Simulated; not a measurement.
Problem. Write an input for a single-point calculation of ThTe with PBEsol (scalar-relativistic), a cutoff of 420 eV (density cutoff 4 times that), a Γ-centred 4×4×4 mesh and Gaussian smearing of 0.05 eV, without spin polarisation. Forces, stress and eigenvalues are wanted. The structure:
```
CELL_PARAMETERS angstrom
5.2337996751 0.0000000000 0.0000000000
0.0000000000 5.2337996751 0.0000000000
0.0000000000 0.0000000000 6.5160928607
ATOMIC_POSITIONS crystal
Th 0.0000000000 0.5000000000 0.0000000000
Th 0.5000000000 0.0000000000 0.5000000000
Te 0.0000000000 0.0000000000 0.2500000000
Te 0.0000000000 0.0000000000 0.7500000000
```

Solution. 
```yaml
crystal:
  lattice:
    - [5.2337996751, 0.0, 0.0]
    - [0.0, 5.2337996751, 0.0]
    - [0.0, 0.0, 6.5160928607]
  atoms:
    - { symbol: Th, position: [0.0, 0.5, 0.0] }
    - { symbol: Th, position: [0.5, 0.0, 0.5] }
    - { symbol: Te, position: [0.0, 0.0, 0.25] }
    - { symbol: Te, position: [0.0, 0.0, 0.75] }
basis:
  ecutwfc: 420
  ecutrho_ratio: 4
kpoints:
  mp_grid: { grid: [4, 4, 4] }
hamiltonian:
  xc: pbesol
scf:
  occupations: { method: gaussian, width: 0.05 }
output:
  forces: true
  stress: true
  eigenvalues: true
```

Run as written, it has 56 valence electrons, 3485 plane waves at Γ, 16 symmetry operations and 18 irreducible k-points; it took 8 SCF iterations in all. 

This is a trial structure; measured cells of the compound in the Crystallography Open Database are in space group Pm-3m.

Run time: the PBEsol single point behind this (4 atoms in its input) took 2.8 s of wall time on 4 threads (processor not recorded). The program was a development build.
